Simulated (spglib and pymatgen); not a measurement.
```cif
data_In8Pt4
_chemical_formula_sum 'In8 Pt4'
_space_group_name_H-M_alt 'Fm-3m'
_space_group_IT_number 225
_space_group_name_Hall '-F 4 2 3'
_cell_length_a 6.41130
_cell_length_b 6.41130
_cell_length_c 6.41130
_cell_angle_alpha 90.000
_cell_angle_beta 90.000
_cell_angle_gamma 90.000
loop_
_atom_site_label
_atom_site_type_symbol
_atom_site_symmetry_multiplicity
_atom_site_Wyckoff_symbol
_atom_site_fract_x
_atom_site_fract_y
_atom_site_fract_z
_atom_site_occupancy
In1 In 8 c 0.25000 0.25000 0.25000 1
Pt1 Pt 4 a 0.00000 0.00000 0.00000 1
```

Task: What layers does a cut along (001) meet, and what is the surface unit cell?

Result: Surface mesh 4.533 Å × 4.533 Å, angle 90.0°, area 20.55 Å². The stacking repeats (up to a lateral shift) every 3.206 Å. Layers (atoms within 0.1 Å grouped), per mesh:

```json
[
 {"layer": "1", "height (Å)": "0.00", "atoms": "Pt", "gap to next (Å)": "1.60"},
 {"layer": "2", "height (Å)": "1.60", "atoms": "In2", "gap to next (Å)": "1.60"}
]
```

Coordinates from mp-22682 of the Materials Project (computed, not measured). Worked out with spglib and pymatgen to 0.01 Å.
